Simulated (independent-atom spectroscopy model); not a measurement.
Simulated characterisation of Ta₂O₅

Density 8.2 g/cm³ (nominal value); formula mass 442 g/mol; mass fractions Ta 81.9 %, O 18.1 %.

**Electron mean free paths.** Computed with TPP-2M (inelastic) and free-atom Dirac partial waves (elastic, transport); the effective attenuation length for overlayers is L = λ(1 − 0.738 ω) with albedo ω = λ/(λ + λ_tr). The TPP-2M gap parameter is 4.4 eV. Both formulas are extrapolated above 2 keV.

TPP-2M valence count per formula unit: 40; free-electron plasmon energy 24.8 eV.

| energy (eV) | inelastic λ (nm) | elastic (nm) | transport (nm) | albedo | attenuation length (nm) |
| --- | --- | --- | --- | --- | --- |
| 200 | 0.612 | 0.391 | 1.71 | 0.264 | 0.493 |
| 700 | 1.33 | 0.849 | 3.90 | 0.255 | 1.08 |
| 1200 | 1.99 | 1.16 | 6.53 | 0.233 | 1.65 |
| 1230 | 2.02 | 1.18 | 6.70 | 0.232 | 1.68 |
| 1400 | 2.24 | 1.27 | 7.68 | 0.226 | 1.86 |
| 1950 | 2.89 | 1.56 | 11.2 | 0.205 | 2.45 |
| 3000 | 4.08 | 2.03 | 19.1 | 0.176 | 3.55 |
| 10000 | 11.1 | 4.35 | 102 | 0.098 | 10.3 |

**Electron-excited X-ray lines.** Line intensities are computed for a thin foil, without absorption or detector efficiency. Only a fixed set of main lines is modelled (Kα, Kβ; from Sc Lℓ, Lη, Lα, Lβ1-4,6,15, Lγ1-3; from Gd Mα and Mβ, which are rough), and Siegbahn partners within 80 eV are merged at their weighted mean. Lines under 0.5 % are left out.

Conditions: 200 keV beam, spectrum up to 20 keV.

```
energy (keV)  assignment  relative intensity
       0.525     O Kα1,2                73.3
       1.709    Ta Mα1,2               100.0
       1.766       Ta Mβ                31.3
       7.173       Ta Lℓ                 2.5
       8.140    Ta Lα1,2                55.1
       8.428       Ta Lη                0.62
       9.213      Ta Lβ4                 4.4
       9.316      Ta Lβ6                0.61
       9.343      Ta Lβ1                23.2
       9.488      Ta Lβ3                 5.5
       9.651   Ta Lβ2,15                 9.7
      10.895      Ta Lγ1                 4.3
      11.251    Ta Lγ2,3                 2.5
```

**Core-loss edges.** Simulated for a thin specimen: atoms × partial cross section (first Born approximation, Dirac-Hartree-Slater continuum), single scattering, no white lines or giant resonances. Listed are K, p, d and f edges from 35 to 3200 eV; where a pair is split by more than 0.35 of the window only the lower edge is given, and overlap of windows is ignored.

Conditions: 300 keV beam, collection semi-angle 20 mrad, window 100 eV.

```
edge (eV)  assignment  relative intensity  cross section (b)
      226     Ta N4,5               100.0               5450
      401       Ta N3                23.5               1280
      532         O K                73.9               1610
     1735       Ta M5                 7.0                381
     2194       Ta M3                 1.4               78.7
```

**X-ray optical constants.** Computed refractive index n = 1 − δ + iβ (Henke tables, independent atoms, no near-edge structure). The attenuation length counts photoabsorption alone, and no critical angle is given where β exceeds 0.3 δ.

```tsv
hν (eV)	δ	β	attenuation length (μm)	critical angle (°)
96.1	4.070e-02	2.438e-02	0.0421	–
183.3	1.307e-02	9.369e-03	0.0574	–
277	6.983e-03	5.031e-03	0.0708	–
524.9	2.488e-03	1.427e-03	0.132	–
847	1.375e-03	5.262e-04	0.221	–
4510.8	6.789e-05	1.033e-05	2.12	0.668
5414.7	4.710e-05	5.423e-06	3.36	0.556
9251.7	1.536e-05	8.030e-07	13.3	0.318
16300	5.345e-06	4.265e-07	14.2	0.187
22300	2.875e-06	1.361e-07	32.5	0.137
```

The total electron density is 2.08 per Å³.

**Electron-excited X-ray lines.** Calculated thin-foil intensities (RBEB ionisation, xraylib yields and rates) for an ideal detector. Only a fixed set of main lines is modelled (Kα, Kβ; from Sc Lℓ, Lη, Lα, Lβ1-4,6,15, Lγ1-3; from Gd Mα and Mβ, which are rough), and Siegbahn partners within 80 eV are merged at their weighted mean. Lines under 0.5 % are left out.

Conditions: 300 keV beam, spectrum up to 20 keV.

```tsv
energy (keV)	assignment	relative intensity
0.525	O Kα1,2	72.0
1.709	Ta Mα1,2	100.0
1.766	Ta Mβ	31.3
7.173	Ta Lℓ	2.7
8.140	Ta Lα1,2	58.2
8.428	Ta Lη	0.66
9.213	Ta Lβ4	4.6
9.316	Ta Lβ6	0.64
9.343	Ta Lβ1	24.7
9.488	Ta Lβ3	5.9
9.651	Ta Lβ2,15	10.2
10.895	Ta Lγ1	4.5
11.251	Ta Lγ2,3	2.7
```

**X-ray fluorescence.** Calculated with the Sherman equation for a thick sample under monochromatic light: primary fluorescence only, ideal detector. Only a fixed set of main lines is modelled (Kα, Kβ; from Sc Lℓ, Lη, Lα, Lβ1-4,6,15, Lγ1-3; from Gd Mα and Mβ, which are rough), and Siegbahn partners within 80 eV are merged at their weighted mean. Lines under 1 keV or 0.3 % are left out.

Conditions: 59.54 keV photons, incidence 30°, take-off 60° from the surface.

```
energy (keV)  assignment  relative intensity  depth (μm)
       1.709    Ta Mα1,2                 2.4        0.90
       1.766       Ta Mβ                0.51        0.55
       7.173       Ta Lℓ                 3.4         5.7
       8.140    Ta Lα1,2               100.0         7.8
       8.428       Ta Lη                 1.9         8.5
       9.213      Ta Lβ4                32.7          11
       9.316      Ta Lβ6                 1.5          11
       9.343      Ta Lβ1                93.2          11
       9.488      Ta Lβ3                44.6          11
       9.651   Ta Lβ2,15                26.5          12
      10.895      Ta Lγ1                10.3         6.5
      11.251    Ta Lγ2,3                 9.3         5.2
```

The depth is the 1/e sampling depth of each line in this geometry.

**X-ray optical constants.** Computed refractive index n = 1 − δ + iβ (Henke tables, independent atoms, no near-edge structure). The attenuation length counts photoabsorption alone, and no critical angle is given where β exceeds 0.3 δ.

| hν (eV) | δ | β | attenuation length (μm) | critical angle (°) |
| --- | --- | --- | --- | --- |
| 86 | 5.153e-02 | 3.011e-02 | 0.0381 | – |
| 424 | 3.766e-03 | 2.306e-03 | 0.101 | – |
| 929.7 | 1.164e-03 | 3.983e-04 | 0.266 | – |
| 1270 | 6.280e-04 | 1.497e-04 | 0.519 | 2.03 |
| 1486.7 | 4.357e-04 | 8.995e-05 | 0.738 | 1.69 |
| 2293.2 | 2.215e-04 | 9.763e-05 | 0.441 | – |
| 2984.3 | 1.480e-04 | 4.320e-05 | 0.765 | 0.986 |
| 22162.9 | 2.911e-06 | 1.392e-07 | 32.0 | 0.138 |

The total electron density is 2.08 per Å³.

**Photoelectron survey.** Simulated without chemical shifts from Dirac-Slater cross sections, dipole angular factors and TPP-2M paths; analyser transmission is flat. The TPP-2M gap parameter is 4.4 eV. Listed are full shells bound by more than 14 eV, with kinetic energy above 150 eV and area above 1 % of the strongest (a doublet is listed only if both partners pass the cuts on binding and kinetic energy, and then whole if its stronger partner passes 1 %); Auger lines and the 2s levels of N, O and F are left out, and shallow levels are bands in real solids.

Conditions: photon energy 1486.7 eV, 60° between source and analyser.

Peaks as binding energy (eV) (assignment, relative intensity): 21.6 (Ta 4f7/2, 57.0), 23.5 (Ta 4f5/2, 44.9), 32.7 (Ta 5p3/2, 9.3), 42.2 (Ta 5p1/2, 4.2), 69.7 (Ta 5s, 4.4), 226.4 (Ta 4d5/2, 100.0), 237.9 (Ta 4d3/2, 68.6), 400.9 (Ta 4p3/2, 49.7), 463.4 (Ta 4p1/2, 19.7), 532.0 (O 1s, 66.7), 563.4 (Ta 4s, 16.2).
